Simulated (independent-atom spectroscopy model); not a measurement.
# X-ray reflectivity of GaAs / InP

Simulated: specular X-ray reflectivity by Parratt recursion with Névot-Croce roughness and Henke factors; no beam divergence or background; θ is the grazing angle of incidence, not 2θ. Photon energy 8047.8 eV; layers from the top.

```
layer  density (g/cm³)  thickness (nm)  roughness of its top (nm)
 GaAs              4.8            3.32                       0.71
  InP             4.81       substrate                       0.53
```

| θ (°) | log₁₀ R |
| --- | --- |
| 0.1 | -0.01 |
| 0.15 | -0.02 |
| 0.2 | -0.04 |
| 0.25 | -0.07 |
| 0.3 | -0.32 |
| 0.35 | -0.99 |
| 0.4 | -1.40 |
| 0.45 | -1.72 |
| 0.5 | -2.00 |
| 0.55 | -2.24 |
| 0.6 | -2.46 |
| 0.65 | -2.67 |
| 0.7 | -2.86 |
| 0.75 | -3.04 |
| 0.8 | -3.21 |
| 0.85 | -3.37 |
| 0.9 | -3.52 |
| 0.95 | -3.66 |
| 1 | -3.79 |
| 1.05 | -3.91 |
| 1.1 | -4.03 |
| 1.15 | -4.14 |
| 1.2 | -4.25 |
| 1.25 | -4.36 |
| 1.3 | -4.47 |
| 1.35 | -4.57 |
| 1.4 | -4.68 |
| 1.45 | -4.79 |
| 1.5 | -4.91 |
| 1.55 | -5.03 |
| 1.6 | -5.15 |
| 1.65 | -5.28 |
| 1.7 | -5.41 |
| 1.75 | -5.56 |
| 1.8 | -5.70 |
| 1.85 | -5.86 |
| 1.9 | -6.01 |
| 1.95 | -6.18 |
| 2 | -6.35 |
| 2.05 | -6.52 |
| 2.1 | -6.69 |
| 2.15 | -6.86 |
| 2.2 | -7.02 |
| 2.25 | -7.17 |
| 2.3 | -7.30 |
| 2.35 | -7.41 |
| 2.4 | -7.51 |
| 2.45 | -7.60 |
| 2.5 | -7.69 |
| 2.55 | -7.78 |

The reflectivity stays below one half from 0.3° on. Away from its ends the grid shows no minima deeper than 0.02 in log₁₀ R, and log₁₀ R is -7.8 at 2.55°.
